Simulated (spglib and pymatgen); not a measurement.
Space group P3m1 (No. 156); a = 3.250 Å, b = 3.250 Å, c = 35.607 Å, α = 90.00°, β = 90.00°, γ = 120.00°

```tsv
atom	site	symmetry	x	y	z
Mo	1a	3m.	0.0000	0.0000	0.0959
Mo	1a	3m.	0.0000	0.0000	0.4683
Mo	1b	3m.	0.3333	0.6667	0.2816
Mo	1b	3m.	0.3333	0.6667	0.6571
Se	1a	3m.	0.0000	0.0000	0.7042
Se	1b	3m.	0.3333	0.6667	0.4212
Se	1b	3m.	0.3333	0.6667	0.5154
Se	1a	3m.	0.0000	0.0000	0.6100
S	1a	3m.	0.0000	0.0000	0.3247
S	1b	3m.	0.3333	0.6667	0.0528
S	1b	3m.	0.3333	0.6667	0.1389
S	1a	3m.	0.0000	0.0000	0.2386
```

Question: Which reflections appear in the electron diffraction pattern down [112]?

Answer: one of each Friedel pair, out to 0.94 1/Å (kinematic intensities, thin crystal, no double diffraction; above 0.5 % of the strongest):

```
hkl      g (1/Å)  d (Å)  I (%)
-------  -------  -----  -----
1 -1 0     0.355  2.814    100
1 1 -1     0.616  1.623     15
2 -2 0     0.711  1.407     25
2 0 -1     0.711  1.406    4.1
0 2 -1     0.711  1.406    1.9
3 -1 -1    0.940  1.063    1.0
1 -3 1     0.940  1.063    2.2
```

The structure is the DFT-relaxed one (GGA, GGA+U or r2SCAN) of Materials Project entry mp-1027687. Worked out with spglib and pymatgen to 0.01 Å.
